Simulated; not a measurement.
CuRhO2:
```xyz
4
Lattice="1.5356 0.8866 5.6383 -1.5356 0.8866 5.6383 0.0000 -1.7732 5.6383" Properties=species:S:1:pos:R:3 pbc="T T T"
Cu     0.0000     0.0000     0.0000
Rh     0.0000     0.0000     8.4574
O      0.0000     0.0000    15.0939
O      0.0000     0.0000     1.8209
```

This is the PBEsol-relaxed structure.

Problem. All from DFT-PBEsol with PAW potentials, unless another level is named. Predict the Born charges (a third of the trace).

Solution. Cu +0.65, Rh +2.68, O -1.67 e.

Problem. What about the Bader charges?

Solution. Cu +0.57, Rh +1.26, O -0.92 e.

Problem. What about the electronic dielectric constant ε∞ (DFPT)?

Solution. 12.5 (xx = yy), 11.1 (zz).

Space group R-3m. The first step of the workflow began from a Materials Project structure, measured or hypothetical; the Crystallography Open Database files this formula in space group No. 166, but the cells were not matched. Its standing as an ambient phase is unchecked. Symmetry was held in the PBEsol relaxation; whether a distortion lowers the energy is not shown. The run is not spin-polarised. No Hubbard U is applied. Scalar-relativistic: spin–orbit coupling is off unless named, which matters more the heavier the elements.

Potentials: the later of the program's two PAW sets.
